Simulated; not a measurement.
**SiO2 with carbon replacing Si — gradients around a point defect**

Defect: carbon replacing Si, neutral cell, 54 atoms; a supercell of SiO2 (quartz type, P3_121) built from a structure deposited in the COD, with the ions relaxed around the defect (PBE).

Space group C2 (No. 5); a = 8.2705, b = 14.3250, c = 10.6092 Å.

| site | Wyckoff | site symmetry | x | y | z |
| --- | --- | --- | --- | --- | --- |
| C | 2a | 2 | 0.5000 | 0.3419 | 0.0000 |
| Si2 | 2b | 2 | 0.5000 | 0.3484 | 0.5000 |
| Si3 | 2a | 2 | 0.5000 | 0.0140 | 0.0000 |
| Si4 | 2b | 2 | 0.5000 | 0.0110 | 0.5000 |
| Si5 | 2a | 2 | 0.5000 | 0.6840 | 0.0000 |
| Si6 | 2b | 2 | 0.5000 | 0.6831 | 0.5000 |
| Si7 | 4c | 1 | 0.2285 | 0.0774 | 0.6744 |
| Si8 | 4c | 1 | 0.2266 | 0.0773 | 0.1696 |
| Si9 | 4c | 1 | 0.7267 | 0.2434 | 0.6651 |
| Si10 | 4c | 1 | 0.7174 | 0.2458 | 0.1577 |
| Si11 | 4c | 1 | 0.7317 | 0.9093 | 0.6671 |
| Si12 | 4c | 1 | 0.7475 | 0.9059 | 0.1571 |
| O19 | 4c | 1 | 0.1267 | 0.8994 | 0.9630 |
| O20 | 4c | 1 | 0.1461 | 0.9144 | 0.4526 |
| O21 | 4c | 1 | 0.6392 | 0.0807 | 0.9418 |
| O22 | 4c | 1 | 0.6440 | 0.0751 | 0.4428 |
| O23 | 4c | 1 | 0.6481 | 0.7493 | 0.9535 |
| O24 | 4c | 1 | 0.6449 | 0.7499 | 0.4503 |
| O25 | 4c | 1 | 0.1853 | 0.9752 | 0.7328 |
| O26 | 4c | 1 | 0.1973 | 0.9721 | 0.2185 |
| O27 | 4c | 1 | 0.7048 | 0.1368 | 0.7115 |
| O28 | 4c | 1 | 0.6933 | 0.1405 | 0.2122 |
| O29 | 4c | 1 | 0.7146 | 0.8049 | 0.7229 |
| O30 | 4c | 1 | 0.7089 | 0.8047 | 0.2170 |
| O31 | 4c | 1 | 0.5536 | 0.2821 | 0.6169 |
| O32 | 4c | 1 | 0.5444 | 0.2850 | 0.1022 |
| O33 | 4c | 1 | 0.5580 | 0.9456 | 0.6171 |
| O34 | 4c | 1 | 0.5772 | 0.9468 | 0.1068 |
| O35 | 4c | 1 | 0.5610 | 0.6192 | 0.6175 |
| O36 | 4c | 1 | 0.5571 | 0.6181 | 0.1164 |

One atom of each set is listed; the run and its k-mesh use a cell of 54 atoms with edges of 8.27, 8.27, 10.61 Å.

Level of theory: DFT, PBE, plane waves and PAW (field gradients read without the response of the frozen cores, which leaves them typically 4 to 6 % off), scalar-relativistic, 420 eV cutoff, Γ-centred 3×3×2 k-points, Fermi–Dirac smearing 0.01 eV.

V_zz is the principal component of the electric field gradient with the largest magnitude, η = (V_xx − V_yy)/V_zz and C_Q = eQV_zz/h.

Moments used: Q(17O) = -25.58 mb. A dash for C_Q marks nuclei without such a moment.

Question: List the sites by distance from the defect with their parameters.

Answer: The run is not spin-polarised.

```tsv
site	atoms alike	distance (Å)	to the next image (Å)	V_zz (10²¹ V/m²)	η	C_Q (MHz)
C	1	0.00	8.27	-0.28	0.52	–
O19	2	1.39	7.06	17.68	0.25	-10.9
O32	2	1.40	7.46	17.46	0.28	-10.8
Si10	2	2.82	6.46	0.90	0.97	–
Si12	2	2.83	6.47	-1.03	0.53	–
O23	2	3.24	5.54	9.30	0.33	-5.75
O22	2	6.17	6.47	9.78	0.27	-6.05
Si4	1	7.11	7.11	-1.08	0.55	–
```

The nearest sites are listed, then the nearest (where missing) and the farthest of each element: 8 of 30 sites, with |V_zz| up to 9.84 on the others.

In the pure host the sites of O and Si aren't cubic and carry a gradient already, which isn't given here, so their values aren't the defect's effect alone.

The impurity has 4 O at 1.39–1.40 Å.

The defect repeats with the cell of 54 atoms, so it feels its images. O22 and Si4 lie about as near to a second image as to the first, so V_zz and η there (zeros too) aren't those beside a lone defect. The relaxation keeps the site symmetry 2 of the start, so the impurity can move only along its axis; a start off the site could end lower. Where η is near 1 the sign of V_zz means little.

The run behind this (54 atoms in its input) needed 4.3 min on 4 threads of Intel Xeon Platinum 8375C (Ice Lake), with a peak memory of 3.1 GiB. Command: `dft run input.yaml --threads 4 --pin off --max-ram 8192MiB --backend cpu --events-out ev --progress --plain --runs-dir out`. The machine was shared with other jobs. The program was a development build.
